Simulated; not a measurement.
In PBEsol in a plane-wave PAW code, ZrTa in the L1₀ or tetragonal B2 structure (P4/mmm) relaxes to a = 2.849 Å, c = 4.857 Å. Against the elements it lies at 0.21 eV/atom, with no fitted shifts.

Electronic character: metallic (no gap). Gap from PBEsol with spin–orbit coupling: none (metallic).

The bulk modulus is 138 GPa. The relaxed-ion elastic constants in GPa are C11 = 172, C12 = 122, C13 = 117, C33 = 216, C44 = 29.2, C66 = -18.0. The highest mode at Γ lies at 108 cm⁻¹.

The start of the workflow was typed in or built on a structure type; neither database checked (COD, Materials Project) lists it. Its standing as an ambient phase is unchecked. Symmetry was held in the PBEsol relaxation. At this level the phase is mechanically unstable. The run is not spin-polarised. Its formation energy is positive at this level, so the cell may be metastable or incomplete. As this level gives no gap, shear constants depend on the k-mesh and smearing (Fermi–Dirac, 0.1 eV here). As this level gives no gap, phonon frequencies hold no LO–TO term and depend on the k-mesh and smearing (Fermi–Dirac, 0.1 eV here). Axis ratios of metals converge slowly with the k-mesh, so a and c are less sure than the volume. On the denser mesh and wider smearing of the elastic run this cell carries a stress of 0.4 GPa. The references are the lowest solids computed at this level, not always the standard phases. Spin–orbit coupling is left out wherever it is not named.

Potentials: the earlier of the program's two PAW sets. The files were generated under PBE; for other functionals the program regenerates the frozen cores, and for LDA and PBEsol the local potential too.
